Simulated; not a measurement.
Relaxed K₂HgO₂ (space group I4/mmm):

```
CELL_PARAMETERS angstrom
     -1.94514     1.94514     6.93242
      1.94514    -1.94514     6.93242
      1.94514     1.94514    -6.93242
ATOMIC_POSITIONS crystal
  K  0.66948 0.66948 0.00000
  K  0.33052 0.33052 0.00000
  Hg 0.00000 0.00000 0.00000
  O  0.85852 0.85852 0.00000
  O  0.14148 0.14148 0.00000
```

In each cell atom 5 (O, nearest neighbour Hg at 1.962 Å; its periodic images, 3.9 Å or more away, move with it) moves by s·(0.000, 0.000, 1.000) (along Cartesian z), the rest being held.

Computed with PBEsol (plane waves to 420 eV, PAW, scalar-relativistic). k mesh 10×10×10 (Γ-centred), Fermi-Dirac smearing 0.05 eV. F∥ is the force on the atom along that direction. K2HgO2 was relaxed with its symmetry unable to fall. Spin-orbit coupling is left out, though Hg is heavy.

| s (Å) | F∥ (eV/Å) |
|---|---|
| -0.200 | 6.987 |
| -0.160 | ___ |
| -0.120 | 3.382 |
| -0.080 | 2.034 |
| -0.040 | 0.921 |
| 0.000 | 0.000 |
| 0.040 | -0.760 |
| 0.080 | ___ |
| 0.120 | ___ |
| 0.160 | -2.345 |
| 0.200 | -2.713 |

### Question
Complete the blanks.

### Answer

- -0.160, F∥ (eV/Å): 5.013
- 0.080, F∥ (eV/Å): -1.389
- 0.120, F∥ (eV/Å): -1.910

(A displaced cell: forces are minus the slopes of the energy, force constants its curvatures, and phonons follow from these.)
